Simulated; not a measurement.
Ag2Rh:
```xyz
3
Lattice="4.6728 0.0000 0.0000 -2.3364 4.0468 0.0000 0.0000 0.0000 26.0000" Properties=species:S:1:pos:R:3 pbc="T T F"
Ag     0.0000     2.6979    13.0000
Ag     2.3364     1.3489    13.0000
Rh     0.0000     0.0000    13.0000
```
The run is spin-polarised; directions of the spins, atom by atom: 0 0 ↑.
The layer is periodic in x and y and isolated along z.

Relaxed with r²SCAN+D4. Special points in fractions of this cell's reciprocal vectors: Γ (0.000, 0.000, 0.000); M (0.500, 0.000, 0.000); K (0.333, 0.333, 0.000).

### Question
List the band energies nearest the Fermi level at these points for r²SCAN+D4 (plane waves, PAW).

### Answer
In eV from the Fermi level; about four levels below and three above (degenerate sets whole), none deeper than 8.9 eV; … stands for higher levels left out; points with the same levels are listed once.

```json
[
 {"k": "Γ ↑", "below": "-2.40 -2.40 -2.14 -1.18 -1.18", "above": "1.16 4.79 …"},
 {"k": "M ↑", "below": "-1.17 -1.13 -0.61 -0.20", "above": "2.90 4.31 …"},
 {"k": "K ↑", "below": "-1.22 -1.22 -0.45 -0.27 -0.27", "above": "…"},
 {"k": "Γ ↓", "below": "-1.53 -1.53 -0.75 -0.75", "above": "0.77 1.28 4.86"},
 {"k": "M ↓", "below": "-2.20 -1.19 -1.17 -0.72", "above": "0.20 0.45 0.81"},
 {"k": "K ↓", "below": "-0.93 -0.93 -0.90 -0.90 -0.52", "above": "0.28 0.28 0.85"}
]
```

Space group P6/mmm. The layer was typed in or built on a layer type; whether it exists free-standing was not checked. It is flat by the symmetry kept. Symmetry was held in the r²SCAN+D4 relaxation; its stability against distortions is not shown here. The final state is ferromagnetic, the only order run, not a proven ground state. Other orbital occupations within this spin state were not tried. The pairwise dispersion correction was not fitted to metals. Scalar-relativistic: spin–orbit coupling is off unless named, which matters more the heavier the elements.

Potentials: the later of the program's two PAW sets.
